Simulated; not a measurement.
Relaxed-ion elastic tensor of TaS₂ (CdI2 type, P-3m1) in GPa (Voigt order), LDA in a plane-wave PAW code; density 7.58 g/cm³, 17.90 Å³ per atom.

```
 193  35.2  14.0  -8.1   0.0   0.0
35.2   193  14.0   8.1   0.0   0.0
14.0  14.0  59.7   0.0   0.0   0.0
-8.1   8.1   0.0  23.0   0.0   0.0
 0.0   0.0   0.0   0.0  23.0  -8.1
 0.0   0.0   0.0   0.0  -8.1  79.0
```

Question: Is the crystal mechanically stable?

Answer: Yes: the smallest eigenvalue of C is 21.8 GPa.

Question: Work out the Voigt, Reuss and Hill averages.

Answer: K_V = 63.6, K_R = 45.4, K_H = 54.5; G_V = 50.5, G_R = 34.4, G_H = 42.5 GPa.

Question: Give Young's modulus, Poisson's ratio, Pugh's ratio and the universal anisotropy index.

Answer: E = 9KG/(3K + G) = 101 GPa; ν = 0.19; K/G = 1.28 (brittle by the Pugh limit of 1.75); A_U = 5G_V/G_R + K_V/K_R − 6 = 2.74.

Question: Estimate the sound speeds and the Debye temperature.

Answer: v_l = √((K + 4G/3)/ρ) = 3830 m/s, v_t = √(G/ρ) = 2370 m/s, mean 2610 m/s; Θ = (h/k)(3n/4πV)^(1/3) v_m = 297 K.

Question: Solve the Christoffel equation for the three sound speeds along x, y, z.

Answer: Eigenvalues of C_ijkl n_j n_l equal ρv². In km/s, slowest first: x 1.70, 3.25, 5.05; y 1.73, 3.23, 5.05; z 1.74, 1.74, 2.81.

Question: How much does each axis shrink under pressure?

Answer: Linear compressibilities β_i = Σ_j S_ij (j = 1 to 3): x 3.5, y 3.5, z 15 per TPa.

This is a known high-temperature phase of the composition, computed here at zero pressure and temperature. Symmetry was held in the LDA relaxation; its stability against distortions is not shown here. No spin polarisation was allowed. A crystal of weakly bound layers computed without a dispersion correction: the cell and the soft elastic constants depend strongly on that. As this level gives no gap, shear constants depend on the k-mesh and smearing (Fermi–Dirac, 0.1 eV here). Scalar-relativistic: spin–orbit coupling is off unless named, which matters more the heavier the elements.

Potentials: the earlier of the program's two PAW sets. The files were generated under PBE; for other functionals the program regenerates the frozen cores, and for LDA and PBEsol the local potential too.
